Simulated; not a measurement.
K$_{3}$IO:
```xyz
5
Lattice="5.3754 0.0000 0.0000 0.0000 5.3754 0.0000 0.0000 0.0000 5.3754" Properties=species:S:1:pos:R:3 pbc="T T T"
O      0.0000     0.0000     0.0000
I      2.6877     2.6877     2.6877
K      2.6877     0.0000     0.0000
K      0.0000     2.6877     0.0000
K      0.0000     0.0000     2.6877
```

Relaxed with PBE. Special points in fractions of this cell's reciprocal vectors: Γ (0.000, 0.000, 0.000); X (0.000, 0.500, 0.000); M (0.500, 0.500, 0.000); R (0.500, 0.500, 0.500).

**Question.** List the band energies nearest the valence-band maximum at these points for PBE (plane waves, PAW).

**Answer.** In eV from the valence-band maximum; about four levels below and three above (degenerate sets whole), none deeper than 8.9 eV; points with the same levels are listed once.

```
k                                below                above
-  -----------------------------------  -------------------
Γ     -3.31 -3.31 -3.31 0.00 0.00 0.00       1.04 2.24 2.24
X        -3.37 -3.37 -0.69 -0.11 -0.11       2.40 3.05 3.93
M              -3.42 -0.66 -0.66 -0.18  3.17 3.43 4.66 4.66
R  -3.57 -3.57 -3.57 -0.86 -0.86 -0.86       3.26 3.26 3.26
```

Space group Pm-3m (anti-perovskite). The workflow started from an entry of the Crystallography Open Database (COD). Whether it is the stable phase at ambient conditions was not checked. Symmetry was held in the PBE relaxation; its stability against distortions is not shown here. Scalar-relativistic: spin–orbit coupling is off unless named, which matters more the heavier the elements.

Potentials: the later of the program's two PAW sets.
